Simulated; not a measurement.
CdF₂:
```cif
data_CdF2
_chemical_formula_sum 'Cd1 F2'
_space_group_name_H-M_alt 'P 1'
_space_group_IT_number 1
_cell_length_a 3.81237
_cell_length_b 3.81237
_cell_length_c 3.81237
_cell_angle_alpha 60.000
_cell_angle_beta 60.000
_cell_angle_gamma 60.000
loop_
_space_group_symop_operation_xyz
  'x, y, z'
loop_
_atom_site_label
_atom_site_type_symbol
_atom_site_fract_x
_atom_site_fract_y
_atom_site_fract_z
_atom_site_occupancy
Cd1 Cd 0.00000 0.00000 0.00000 1
F1 F 0.25000 0.25000 0.25000 1
F2 F 0.75000 0.75000 0.75000 1
```

Relaxed with DFT-r²SCAN with PAW potentials. Indices refer to the conventional cell of Fm-3m, a = 5.392 Å, b = 5.392 Å, c = 5.392 Å, α = 90.00°, β = 90.00°, γ = 90.00°.

Task: Simulate the powder diffraction pattern (Cu Kα, λ = 1.54184 Å; lines above 1 %) up to 2θ = 90°.

Result: Simulated powder pattern, Cu Kα, λ = 1.54184 Å (kinematic, ideal powder, no thermal factors, no anomalous dispersion; the 30 strongest lines at most, above 1 %, up to 2θ = 90°):

```tsv
2θ (°)	d (Å)	I/Imax (%)	hkl
28.68	3.113	100	(111)
33.23	2.696	21	(200)
47.71	1.906	62	(220)
56.62	1.626	42	(311)
59.38	1.556	6.0	(222)
69.77	1.348	8.9	(400)
77.11	1.237	16	(331)
79.50	1.206	8.3	(420)
88.93	1.101	18	(422)
```

Symmetry was held in the r²SCAN relaxation.

Potentials: the earlier of the program's two PAW sets. The files were generated under PBE; for other functionals the program regenerates the frozen cores, and for LDA and PBEsol the local potential too.
